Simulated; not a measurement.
# Mo3Pt: distorted cells

Method: DFT PBEsol, scalar-relativistic, plane waves, PAW.

Plane waves to 420 eV, a k mesh through Γ of 10×10×10 on the computed 4-atom cell and Gaussian smearing (0.10 eV); no spin polarisation.

Reference cell:

```
Mo Pt
1.0
     3.97398    0.00000    0.00000
     0.00000    3.97398    0.00000
     0.00000    0.00000    3.97398
Mo Pt
3 1
Direct
  0.00000 0.50000 0.50000
  0.50000 0.00000 0.50000
  0.50000 0.50000 0.00000
  0.00000 0.00000 0.00000
```

Each variant moves atoms of this cell by the vectors given, if any (Å), and then applies a symmetric strain (tensor components, Cartesian axes). The reference cell isn't relaxed at this level. Energies are per atom at zero smearing, counted from the lowest variant. Pressure is positive in compression.

1. strain (xx yy zz yz xz xy, %) -3.45 -3.45 -3.45 0.00 0.00 0.00
2. strain (xx yy zz yz xz xy, %) 3.01 2.37 1.57 -0.73 0.12 -1.00; moves: Mo1 (0.066, -0.044, -0.019); Mo2 (-0.035, 0.035, -0.014); Mo3 (-0.027, -0.021, -0.019); Pt4 (-0.004, 0.029, 0.052)
3. strain (xx yy zz yz xz xy, %) 0.95 0.12 0.72 -0.50 0.00 0.09; moves: Mo1 (-0.001, 0.134, -0.102); Mo2 (0.053, -0.212, 0.059); Mo3 (-0.068, 0.017, 0.036); Pt4 (0.017, 0.060, 0.006)
4. strain (xx yy zz yz xz xy, %) 0.32 0.32 0.32 0.00 0.00 0.00

| result | ΔE (meV/atom) | P (GPa) | largest force (eV/Å) |
| --- | --- | --- | --- |
| A | 0.0 | -12.36 | 0.00 |
| B | 134.6 | -22.91 | 0.75 |
| C | 35.1 | 22.48 | 0.00 |
| D | 120.0 | -8.49 | 1.96 |

Q: Which variant gave which result?

A: A is 4, B is 2, C is 1, D is 3.

Spin–orbit coupling is left out, which can shift energies with elements as heavy as these.

Time and hardware: 4 timed runs behind this (PBEsol single point; inputs of 4 atoms) took 3.3 to 61 s of wall time each, on one thread (processor not recorded). The program was a development build.
